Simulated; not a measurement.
BN:
```
CELL_PARAMETERS angstrom
      4.51963     0.00000     0.00000
      0.00000     7.62110     0.00000
      0.00000     0.00000    26.00000
ATOMIC_POSITIONS crystal
  B  0.85863 0.59475 0.50000
  N  0.68029 0.75000 0.50000
  B  0.85863 0.90525 0.50000
  N  0.18415 0.90631 0.50000
  B  0.35861 0.75000 0.50000
  N  0.18415 0.59369 0.50000
  N  0.81585 0.09369 0.50000
  B  0.64139 0.25000 0.50000
  N  0.81585 0.40631 0.50000
  B  0.14137 0.40525 0.50000
  N  0.31971 0.25000 0.50000
  B  0.14137 0.09475 0.50000
```
Free-standing layer in the xy plane with vacuum along z and no interaction between images.

Relaxed with r²SCAN+D4.

Q: All from the unnamed program at the r²SCAN+D4 level (PAW), unless another level is named. Give the electron effective mass, in the valley at Γ.

A: 0.76 along x, 0.39 along y (mₑ).

Q: And the hole effective mass, in the valley at Γ?

A: 2.8 along x, 0.44 along y (mₑ).

Q: And the HSE06 gap on the r²SCAN+D4 cell?

A: 4.53 eV.

Q: Give the ionisation potential (Kohn–Sham).

A: 5.69 eV.

Q: Predict the HSE06 ionisation potential.

A: 6.23 eV.

Space group Pmma (biphenylene network-type). The layer was typed in or built on a layer type; whether it exists free-standing was not checked. It is flat by the symmetry kept. Symmetry was held in the r²SCAN+D4 relaxation; whether a distortion lowers the energy is not shown.

Potentials: the later of the program's two PAW sets.
